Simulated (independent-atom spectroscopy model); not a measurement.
**Simulated characterisation of TaAl₃**

Density 6.902 g/cm³ (from a cell in the Crystallography Open Database); formula mass 262 g/mol; mass fractions Ta 69.1 %, Al 30.9 %.

**Neutron scattering length density.** Calculated from tabulated bound coherent scattering lengths (real part) and cross sections, with absorption scaled as 1/v; nuclear scattering only.

Wavelength 1.54 Å.

* Scattering length density: 2.74 × 10⁻⁶ Å⁻²
* Critical q: 0.0117 Å⁻¹
* Absorption coefficient: 0.289 cm⁻¹
* Incoherent coefficient: 0.000549 cm⁻¹
* N × coherent cross section (no crystal structure): 0.166 cm⁻¹
* 1/e length, absorption and incoherent: 34.5 mm
* X-ray scattering length density at Cu Kα (rₑNΣf₁, Henke): 47.9 × 10⁻⁶ Å⁻²

**Ion backscattering.** Calculated for a thin film: kinematic factor at the mean atomic weight, Rutherford cross section in the laboratory frame with L'Ecuyer screening, area = atoms × cross section. Energy loss, isotope splitting and nuclear resonances are left out, resolution is ideal, and atoms about as light as the ion give no peak.

Conditions: 0.1 MeV ¹H ions, scattering angle 165°.

```csv
energy (keV),assignment,relative intensity,kinematic factor,cross section (b/sr)
86.3,Al,11.0,0.8634,22.3
97.8,Ta,100.0,0.9784,607
```
